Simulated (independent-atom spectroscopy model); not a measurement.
X-ray reflectivity of La₂O₃ / SrTiO₃ / InP

Calculated: specular X-ray reflectivity by Parratt recursion with Névot-Croce roughness and Henke factors; no beam divergence or background; θ is the grazing angle of incidence, not 2θ. Photon energy 10000 eV; layers from the top.

| layer | density (g/cm³) | thickness (nm) | roughness of its top (nm) |
| --- | --- | --- | --- |
| La₂O₃ | 6.5 | 14.7 | 0.41 |
| SrTiO₃ | 4.7 | 6.24 | 0.96 |
| InP | 4.81 | substrate | 0.8 |

| θ (°) | log₁₀ R |
| --- | --- |
| 0.09 | -0.03 |
| 0.13 | -0.05 |
| 0.17 | -0.07 |
| 0.21 | -0.10 |
| 0.25 | -0.22 |
| 0.29 | -0.54 |
| 0.33 | -1.06 |
| 0.37 | -1.62 |
| 0.41 | -1.71 |
| 0.45 | -1.77 |
| 0.49 | -2.00 |
| 0.53 | -2.35 |
| 0.57 | -2.58 |
| 0.61 | -2.58 |
| 0.65 | -2.61 |
| 0.69 | -2.75 |
| 0.73 | -2.96 |
| 0.77 | -3.15 |
| 0.81 | -3.24 |
| 0.85 | -3.26 |
| 0.89 | -3.30 |
| 0.93 | -3.42 |
| 0.97 | -3.59 |
| 1.01 | -3.73 |
| 1.05 | -3.78 |
| 1.09 | -3.80 |
| 1.13 | -3.87 |
| 1.17 | -3.99 |
| 1.21 | -4.11 |
| 1.25 | -4.19 |
| 1.29 | -4.25 |
| 1.33 | -4.31 |
| 1.37 | -4.38 |
| 1.41 | -4.46 |
| 1.45 | -4.56 |
| 1.49 | -4.64 |
| 1.53 | -4.71 |
| 1.57 | -4.76 |
| 1.61 | -4.83 |
| 1.65 | -4.92 |
| 1.69 | -5.00 |
| 1.73 | -5.07 |
| 1.77 | -5.14 |
| 1.81 | -5.21 |
| 1.85 | -5.28 |
| 1.89 | -5.35 |
| 1.93 | -5.42 |
| 1.97 | -5.50 |
| 2.01 | -5.57 |
| 2.05 | -5.64 |

The reflectivity stays below one half from 0.29° on. Away from its ends the grid shows no minima deeper than 0.02 in log₁₀ R, and log₁₀ R is -5.6 at 2.05°.
